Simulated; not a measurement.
**CdAgF₆, settings compared**

Input:

```yaml
crystal:
  lattice:
    - [2.633681, 4.561662, 0.0]
    - [-2.633681, 4.561662, 0.0]
    - [0.0, -3.041108, 4.872489]
  atoms:
    - { symbol: Ag, position: [0.0, 0.0, 0.0] }
    - { symbol: F, position: [0.234, 0.644, 0.745] }
    - { symbol: F, position: [0.867, 0.234, 0.745] }
    - { symbol: F, position: [0.644, 0.867, 0.745] }
    - { symbol: F, position: [0.766, 0.356, 0.255] }
    - { symbol: F, position: [0.133, 0.766, 0.255] }
    - { symbol: F, position: [0.356, 0.133, 0.255] }
    - { symbol: Cd, position: [0.5, 0.5, 0.5] }
  symmetry: { tolerance: 0.0003 }
kpoints:
  mp_grid: { grid: [4, 4, 4], shift: [0, 0, 0] }
magnetization:
  spin_polarized: false
scf:
  occupations: { method: fermi_dirac }
hamiltonian:
  pseudopotentials: { kind: paw }
  xc: r2scan
basis:
  ecutwfc: 500
output:
  forces: true
  stress: true
  eigenvalues: true
relax:
  max_steps: 40
  cell: {}
```

Run with:

```bash
dft run input.yaml --threads 1 --pin off --max-ram 2560MiB --backend cpu --events-out ev --progress --plain --runs-dir out
```

Origin of the cell: a known structure type with other elements, at an estimated volume, so it need not be a known compound.

The smearing width isn't typed, so it takes its default of 0.1 eV.

Output of this run (shortened):

```
Warning: crystal.lattice misses the space group found at crystal.symmetry.tolerance 3.0e-4 in a digit that the deck types, which is why this is a warning: making the lattice exact moves one o […]
Pseudopotentials: kind: paw
Pseudopotential: Ag, paw, valence charge 19, recommended cutoff 500 eV (meta_gga), Ag.paw
Pseudopotential: F, paw, valence charge 7, recommended cutoff 500 eV (meta_gga), F.paw
Pseudopotential: Cd, paw, valence charge 20, recommended cutoff 500 eV (meta_gga), Cd.paw
Functional definition: r2SCAN
  exchange = r2scan_x(k0 = k0, k1 = k1, a1 = a1)
  correlation = r2scan_c
Crystal: 8 atoms, lattice volume = 117.076 Å³
Basis set: ecut = 500 eV, 2981 PW (Γ), exchange–correlation on 160×160×180 points (64 copies of the dense FFT grid, shifted against one another)
Bands: 49, of which v1, the nominal top of the filled ones, is band 41 counted from 1 (40 counted from 0)
[… 12 lines left out …]
Initial density: superposition of atomic densities (neutral atoms: chi_scale 0, normalization atom), corrected by the library's trained network
Functional: x = r2scan, c = r2scan; τ floored in thin density (d = 2e-4 eV/Å³)
SCF iter   1: F=—  HF=-20724.859685 eV  Δρ=1.19e-2  dr2=1.74e-1  dr2_τ=2.46e-1  defer=17
SCF iter   2: F=—  HF=-20724.947658 eV  Δρ=8.23e-3  dr2=6.93e-2  dr2_τ=3.09e-3  defer=25
SCF iter   3: F=—  HF=-20724.941335 eV  Δρ=6.69e-3  dr2=5.41e-2  dr2_τ=1.55e-3  defer=25
SCF iter   4: F=—  HF=-20724.932928 eV  Δρ=2.79e-3  dr2=9.27e-3  dr2_τ=3.87e-4  defer=25
SCF iter   5: F=—  HF=-20724.932011 eV  Δρ=1.08e-3  dr2=1.04e-3  dr2_τ=4.82e-5  defer=25
SCF iter   6: F=—  HF=-20724.931736 eV  Δρ=1.55e-4  dr2=1.71e-5  dr2_τ=2.89e-6  defer=25
SCF iter   7: F=—  HF=-20724.931935 eV  Δρ=2.94e-5  dr2=5.71e-7  dr2_τ=8.77e-8  defer=25
SCF iter   8: F=-20724.931935 eV  HF=-20724.931935 eV  Δρ=2.80e-6  dr2=4.12e-9  dr2_τ=1.31e-9
relax step   1: F+E_penalty+E_count = -20724.931935 eV  Δ(F+E_penalty+E_count) = +0.000e0 eV  max|allowed force component| = 6.535e-1 eV/Å  Δτ_max = 0.0000 Å  P = +4.917 GPa  Ω = 117.076 Å³ […]
relax step   2: F+E_penalty+E_count = -20725.161989 eV  Δ(F+E_penalty+E_count) = -2.301e-1 eV  max|allowed force component| = 3.430e-1 eV/Å  Δτ_max = 0.0480 Å  P = +1.346 GPa  Ω = 121.579 Å³ […]
relax step   3: F+E_penalty+E_count = -20725.232272 eV  Δ(F+E_penalty+E_count) = -7.028e-2 eV  max|allowed force component| = 1.044e-1 eV/Å  Δτ_max = 0.0400 Å  P = +0.020 GPa  Ω = 123.428 Å³ […]
relax step   4: F+E_penalty+E_count = -20725.241853 eV  Δ(F+E_penalty+E_count) = -9.582e-3 eV  max|allowed force component| = 2.914e-2 eV/Å  Δτ_max = 0.0266 Å  P = -0.064 GPa  Ω = 122.808 Å³ […]
relax step   5: F+E_penalty+E_count = -20725.250864 eV  Δ(F+E_penalty+E_count) = -9.011e-3 eV  max|allowed force component| = 2.506e-2 eV/Å  Δτ_max = 0.0492 Å  P = -0.228 GPa  Ω = 120.795 Å³ […]
relax step   6: F+E_penalty+E_count = -20725.256885 eV  Δ(F+E_penalty+E_count) = -6.021e-3 eV  max|allowed force component| = 8.417e-3 eV/Å  Δτ_max = 0.0317 Å  P = -0.120 GPa  Ω = 118.936 Å³ […]
relax step   7: F+E_penalty+E_count = -20725.265836 eV  Δ(F+E_penalty+E_count) = -8.950e-3 eV  max|allowed force component| = 3.948e-2 eV/Å  Δτ_max = 0.0956 Å  P = +0.028 GPa  Ω = 113.652 Å³ […]
relax step   8: F+E_penalty+E_count = -20725.266299 eV  Δ(F+E_penalty+E_count) = -4.630e-4 eV  max|allowed force component| = 1.565e-2 eV/Å  Δτ_max = 0.0315 Å  P = +0.107 GPa  Ω = 115.193 Å³ […]
relax step   9: F+E_penalty+E_count = -20725.267399 eV  Δ(F+E_penalty+E_count) = -1.100e-3 eV  max|allowed force component| = 1.767e-3 eV/Å  Δτ_max = 0.0122 Å  P = +0.008 GPa  Ω = 114.763 Å³ […]
relax step  10: F+E_penalty+E_count = -20725.265094 eV  Δ(F+E_penalty+E_count) = +2.305e-3 eV  max|allowed force component| = 1.619e-3 eV/Å  Δτ_max = 0.0000 Å  P = +0.021 GPa  Ω = 114.763 Å³  stress off target by 2.80e-2 GPa […]
SCF 10 converged in 7 iterations: F = -20725.265094 eV  dr2 = 6.04e-11
basis re-selected at this cell: Δ(F+E_penalty+E_count) = +2.305e-3 eV, ΔP = +0.013 GPa vs the last step (what re-selecting the basis moved, of the pressure what is left beyond the Pulay corre […]
SCF converged after 7 iterations
Free energy (F): -20725.265094 eV
Harris-Foulkes:  -20725.265094 eV  (|F-HF|=2.18e-11)
Internal energy: -20725.097611 eV  (E = F + TS)
E sigma→0 (E₀):  -20725.181352 eV
Entropy (-TS):   -0.167482 eV (-20.935 meV/atom)
Fermi energy:    3.404697 eV
--- Per-component energies (eV) ---
  E_band       = -1334.414389
  E_kinetic    = 2263.095203
  E_local      = -10946.534261  (includes V_loc(G=0)·N_el)
  E_nonlocal   = 555.660793
  E_hartree    = 4648.027221
  E_xc         = -815.608154
  E_vxc        = -1195.761699  (∫ρ·V_xc dr)
  E_paw        = -9239.982965  (= ΣΔE_a)
  E_vpaw       = -1393.495576  (= ΣTr[D̂ρ^β])
  E_aug_tail   = 0.006435  (compensation charges beyond the density's cutoff)
  E_vtau       = 86.560565  (kinetic-family band-sum trace: ∫τ·v_τ [+ j·A + Jᵃ·Aᵃ] dr)
  E_ewald      = -7188.499452
  E_core_change = -1.262431  (= ΣΔE_core)
  E_smearing   = -0.167482  (= −TS)
  Σ components = -20725.265094   (vs F -20725.265094, Δ=0.00e0)
--- Forces (eV/Å), atoms counted from 1 ---
  atom   1  Ag     0.000000     0.000000     0.000000
  atom   2  F      0.000131    -0.001300     0.001619
  atom   3  F      0.001061     0.000764     0.001619
  atom   4  F     -0.001192     0.000537     0.001619
  atom   5  F     -0.000131     0.001300    -0.001619
  atom   6  F     -0.001061    -0.000764    -0.001619
  atom   7  F      0.001192    -0.000537    -0.001619
  atom   8  Cd     0.000000     0.000000     0.000000
  max |Σ_I F_I| component: 4.55e-18 eV/Å
--- Stress (GPa, compression-positive) ---
        0.028035       0.000000       0.000000
       -0.000000       0.028035      -0.000000
        0.000000      -0.000000       0.007258
  P = ⅓ Tr σ = 0.0211 GPa (0.211 kbar)
--- Relaxed structure (9 steps of the walk, 9 accepted, 1 SCFs on fresh bases) ---
  F+E_penalty+E_count = -20725.265094 eV   max|allowed force component| = 1.619e-3 eV/Å   (the final SCF, on the basis selected at the relaxed cell)
  cell:  # Å, volume = 114.7633 Å³
    - [2.597719, 4.499381, -1.795e-16]
    - [-2.597719, 4.499381, -2.426e-16]
    - [5.595e-17, -2.999587, 4.909396]
  atoms:
    - { symbol: Ag, position: [5.702e-19, 4.055e-19, 2.336e-19] }
    - { symbol: F, position: [0.232208, 0.615128, 0.762151] }
    - { symbol: F, position: [0.914815, 0.232208, 0.762151] }
    - { symbol: F, position: [0.615128, 0.914815, 0.762151] }
    - { symbol: F, position: [0.767792, 0.384872, 0.237849] }
    - { symbol: F, position: [0.085185, 0.767792, 0.237849] }
    - { symbol: F, position: [0.384872, 0.085185, 0.237849] }
    - { symbol: Cd, position: [0.500000, 0.500000, 0.5] }
```

The same input was run again with these changes:

1. `scf.occupations.width` default → 0.3; `crystal.symmetry` { tolerance: 0.0003 } → { detect: false }
2. `scf.lower_state_search` default → standard; `basis.ecutwfc` 500 → "40.4 Ry"
3. `crystal.symmetry` { tolerance: 0.0003 } → { detect: false }; `magnetization` { spin_polarized: false } → { spin_polarized: true } (starts: ferro); typed moments: Ag1 2, F2 1, F3 1, F4 1, F5 3, F6 3, F7 1, Cd8 2
4. `crystal.symmetry` { tolerance: 0.0003 } → { detect: false }; `basis.ecutwfc` 500 → "14.7 Ry"

```json
{"run": "base", "end": "converged", "SCF iterations": "81", "volume (Å³/atom)": "14.35", "max force component (eV/Å)": "0.002", "moment (μB)": "–", "ΔE(σ→0) (meV/atom)": "0"}
{"run": "1", "end": "converged", "SCF iterations": "74", "volume (Å³/atom)": "14.13", "max force component (eV/Å)": "0.003", "moment (μB)": "–", "ΔE(σ→0) (meV/atom)": "-15.35"}
{"run": "2", "end": "converged", "SCF iterations": "90", "volume (Å³/atom)": "14.38", "max force component (eV/Å)": "0.001", "moment (μB)": "–", "ΔE(σ→0) (meV/atom)": "-2.28"}
{"run": "3", "end": "converged", "SCF iterations": "87", "volume (Å³/atom)": "14.19", "max force component (eV/Å)": "0.001", "moment (μB)": "1.00", "ΔE(σ→0) (meV/atom)": "-15.82"}
{"run": "4", "end": "relaxation steps ran out", "SCF iterations": "279", "volume (Å³/atom)": "–", "max force component (eV/Å)": "–", "moment (μB)": "–", "ΔE(σ→0) (meV/atom)": "–"}
```

Energies are compared only where functional, datasets, charge and starting cell are the same.

Not properties of the system: run 1 (too coarse or loose: `scf.occupations.width` = 0.3).

Caveats of the base run: no moments, though an odd count or open d shells may carry them; the k mesh is coarse if the cell is a metal; the relaxation held the start's symmetry, so the end may be a saddle point.

Run 1: the displaced walk ended near the symmetry of the start; the program displaced the start to leave a saddle point; wide smearing.
Run 2: the end state was compared with a single point and may differ.
Run 3: a starting moment was lost; one start, so the magnetic state may not be the lowest.

Time of the base run: 110 s on 1 thread of Intel(R) Xeon(R) Platinum 8375C CPU @ 2.90GHz (Ice Lake), on a shared host, peak memory 0.79 GiB, from the program's own first density.
